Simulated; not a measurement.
Ga2PN in space group P3m1 (No. 156; Ga on 1a, Ga on 1c, P on 1a, N on 1c) under volume change, plane-wave PAW PBEsol, shape and atoms relaxed at each volume.

| V (Å³/atom) | E − E(relaxed) (meV/atom) | P (GPa) |
|---|---|---|
| 14.128 | 51.5 | 12.85 |
| 14.594 | [?] | [?] |
| 15.060 | 5.1 | 3.61 |
| 15.526 | 0.0 | 0.00 |
| 15.991 | 4.6 | -3.07 |
| 16.457 | 17.4 | -5.67 |
| 16.923 | [?] | [?] |

**Question.** Complete the blanks.

**Answer.** 
- 16.923, E − E(relaxed) (meV/atom): 37.2
- 16.923, P (GPa): -7.88
- 14.594, E − E(relaxed) (meV/atom): 21.6
- 14.594, P (GPa): 7.86

**Question.** What does a third-order Birch–Murnaghan fit give for V₀, B₀ and B′?

**Answer.** V₀ = 15.53 Å³/atom, B₀ = 111 GPa, B′ = 4.4.

The start of the workflow was typed in or built on a structure type; neither database checked (COD, Materials Project) lists it. Its standing as an ambient phase is unchecked. The cell was relaxed with PBEsol under the symmetry of its start; whether a distortion lowers the energy is not shown.

Potentials: the earlier of the program's two PAW sets. The files were generated under PBE; for other functionals the program regenerates the frozen cores, and for LDA and PBEsol the local potential too.
